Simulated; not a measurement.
According to DFT-r²SCAN with PAW potentials, AlNi in the rock salt structure (Fm-3m) relaxes to a = 4.806 Å. Ni has 6 nearest neighbours from 2.40 Å (octahedral); Al has 6 nearest neighbours from 2.40 Å (octahedral). Its formation energy from the elements is 0.062 eV/atom, with no fitted shifts.

Electronic character: metallic (no gap). The magnetic state found is non-magnetic (starting moments vanished).

An equation-of-state fit gives a bulk modulus of 120 GPa. The relaxed-ion elastic constants in GPa are C11 = 249, C12 = 55.2, C44 = -32.8. Bader charges are Ni -1.59, Al +1.59 e.

The start of the workflow was typed in or built on a structure type; neither database checked (COD, Materials Project) lists it. It is not the phase usual at ambient conditions (space group No. 221). The r²SCAN relaxation kept the symmetry of its start. At this level the phase is mechanically unstable. The workflow began spin-polarised and lost its moments. As this level gives no gap, shear constants depend on the k-mesh and smearing (Fermi–Dirac, 0.1 eV here). The references are the lowest solids computed at this level, not always the standard phases.

Potentials: the later of the program's two PAW sets.
